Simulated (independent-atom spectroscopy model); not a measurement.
Simulated characterisation of Lu₂Se₃

Density 7.262 g/cm³ (from a DFT-relaxed cell); formula mass 587 g/mol; mass fractions Lu 59.6 %, Se 40.4 %.

**Neutron scattering length density.** Computed from tabulated neutron scattering lengths and cross sections; absorption goes as the wavelength, and magnetic scattering is left out. The compound holds a resonant absorber, so the scattering length and the 1/v rule are uncertain.

Wavelength 2.36 Å.

```
Scattering length density                                : 2.86 × 10⁻⁶ Å⁻²
Critical q                                               : 0.0120 Å⁻¹
Absorption coefficient                                   : 1.79 cm⁻¹
Incoherent coefficient                                   : 0.0176 cm⁻¹
N × coherent cross section (no crystal structure)        : 0.276 cm⁻¹
1/e length, absorption and incoherent                    : 5.53 mm
X-ray scattering length density at Cu Kα (rₑNΣf₁, Henke) : 47.9 × 10⁻⁶ Å⁻²
```

**Ion backscattering.** Simulated ion backscattering from a thin film (Rutherford cross sections with L'Ecuyer screening, mean atomic weights, no energy loss or resonances); ideal resolution, and atoms about as light as the ion give no peak.

Conditions: 0.3 MeV ¹H ions, scattering angle 170°.

| energy (keV) | assignment | relative intensity | kinematic factor | cross section (b/sr) |
| --- | --- | --- | --- | --- |
| 285.2 | Se | 35.5 | 0.9506 | 16.6 |
| 293.2 | Lu | 100.0 | 0.9774 | 70.1 |
